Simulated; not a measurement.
LiCl (rock salt, space group No. 225) under volume change, plane-wave PAW PBEsol, scaled uniformly. The gap is read on a 9×9×9 k-mesh, which holds Γ but not X. It stops following the smooth trend at the smallest volumes, as when the conduction-band minimum moves away from Γ, and there it can lie above the true gap.

| V (Å³/atom) | E − E(relaxed) (meV/atom) | P (GPa) | gap on the k-mesh (eV) |
|---|---|---|---|
| 14.778 | 17.0 | 4.05 | 6.71 |
| 15.265 | [?] | [?] | [?] |
| 15.753 | [?] | [?] | [?] |
| 16.240 | 0.0 | 0.00 | 6.35 |
| 16.727 | 1.5 | -0.97 | 6.18 |
| 17.214 | 5.7 | -1.80 | 6.02 |
| 17.701 | 12.3 | -2.50 | 5.87 |

### Question
Fill in the missing entries.

### Answer

- 15.753, E − E(relaxed) (meV/atom): 1.7
- 15.753, P (GPa): 1.14
- 15.753, gap on the k-mesh (eV): 6.54
- 15.265, E − E(relaxed) (meV/atom): 7.1
- 15.265, P (GPa): 2.48
- 15.265, gap on the k-mesh (eV): 6.68

### Question
What does a third-order Birch–Murnaghan fit give for V₀, B₀ and B′?

### Answer
V₀ = 16.24 Å³/atom, B₀ = 35.0 GPa, B′ = 4.3.

Space group Fm-3m (rock salt). The PBEsol relaxation kept the symmetry of its start.

Potentials: the earlier of the program's two PAW sets. The files were generated under PBE; for other functionals the program regenerates the frozen cores, and for LDA and PBEsol the local potential too.
